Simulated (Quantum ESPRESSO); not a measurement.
# Quadrupole interaction in Li3BN2 (changed cell)

```xyz
12
Lattice="4.5695 0.0000 0.0000 0.0000 4.5695 0.0000 0.0000 0.0000 5.2715" Properties=species:S:1:pos:R:3 pbc="T T T"
Li     2.2847     0.0000     1.3179
Li     2.2847     0.0000     3.9536
Li     0.0000     2.2847     1.3179
Li     0.0000     2.2847     3.9536
Li     2.2847     2.2847     0.0000
Li     0.0000     0.0000     2.6358
B      2.2847     2.2847     2.6358
B      0.0000     0.0000     0.0000
N      3.6213     3.6213     0.0000
N      0.9482     0.9482     0.0000
N      3.2329     1.3366     2.6358
N      1.3366     3.2329     2.6358
```
The cell was made here from a computed Materials Project entry: strained by +2 % along the unique axis and by -1 % across it, atoms relaxed (PBE without dispersion, pw.x of a modified build of Quantum ESPRESSO, symmetry kept). The parent is Li3BN2 in P4₂/mnm; whether this form has been observed was not checked. Stability against distortions was not tested.

Computed: field gradients by the PAW reconstruction of the field gradient on a scalar-relativistic PBE ground state (Quantum ESPRESSO, JTH datasets), 25 Ha, k-mesh 5×5×5 through Γ.

```json
[
 {"site": "Li1 (atoms 1, 2, 3, 4)", "site symmetry": "-4", "Vzz (10²¹ V/m²)": "under 0.2", "η_Q": "–", "∣C_Q∣ (MHz)": "under 0.19 (⁷Li)"},
 {"site": "Li2 (atoms 5, 6)", "site symmetry": "mmm", "Vzz (10²¹ V/m²)": "-0.69", "η_Q": "0.15", "∣C_Q∣ (MHz)": "0.67 (⁷Li)"},
 {"site": "B (atoms 7, 8)", "site symmetry": "mmm", "Vzz (10²¹ V/m²)": "-4.48", "η_Q": "0.01", "∣C_Q∣ (MHz)": "4.40 (¹¹B)"},
 {"site": "N (atoms 9, 10, 11, 12)", "site symmetry": "m2m", "Vzz (10²¹ V/m²)": "1.14", "η_Q": "0.98", "∣C_Q∣ (MHz)": "0.56 (¹⁴N)"}
]
```

Quadrupole moments taken as inputs (sizes, barn, from the tables of PySCF and pymatgen): ⁷Li 0.0401, ¹¹B 0.0406, ¹⁴N 0.0204.

Convention: |Vzz| is the largest principal value, η_Q = (Vxx − Vyy)/Vzz, |C_Q| = |eQVzz/h|. Cores are frozen. Against all-electron runs on small test molecules, this scheme's |Vzz| missed by +6 % on Li, +19 % on B, under 1 % on N. Where η passes 0.9 the sign of Vzz means little. Static lattice: thermal averaging is not included.
